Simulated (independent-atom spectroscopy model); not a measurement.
**X-ray reflectivity of Co / Al / MgO**

Simulated: specular X-ray reflectivity by Parratt recursion with Névot-Croce roughness and Henke factors; no beam divergence or background; θ is the grazing angle of incidence, not 2θ. Photon energy 8047.8 eV; layers from the top.

```csv
layer,density (g/cm³),thickness (nm),roughness of its top (nm)
Co,7.61,15.2,0.1
Al,2.42,3.19,0.36
MgO,3.58,substrate,0.48
```

(θ (°), log₁₀ R): (0.100, -0.04), (0.150, -0.06), (0.200, -0.08), (0.250, -0.12), (0.300, -0.19), (0.350, -0.32), (0.400, -0.61), (0.450, -1.36), (0.500, -1.63), (0.550, -1.37), (0.600, -1.55), (0.650, -2.17), (0.700, -2.82), (0.750, -2.20), (0.800, -2.08), (0.850, -2.30), (0.900, -2.88), (0.950, -3.35), (1.000, -2.83), (1.050, -2.68), (1.100, -2.79), (1.150, -3.15), (1.200, -3.61), (1.250, -3.50), (1.300, -3.26), (1.350, -3.20), (1.400, -3.32), (1.450, -3.62), (1.500, -4.01), (1.550, -3.87), (1.600, -3.59), (1.650, -3.52), (1.700, -3.67), (1.750, -4.09), (1.800, -4.45), (1.850, -4.03), (1.900, -3.80), (1.950, -3.83), (2.000, -4.10), (2.050, -4.60)

The reflectivity stays below one half from 0.35° on. Away from its ends the grid shows 6 minima deeper than 0.02 in log₁₀ R, and log₁₀ R is -4.6 at 2.05°.
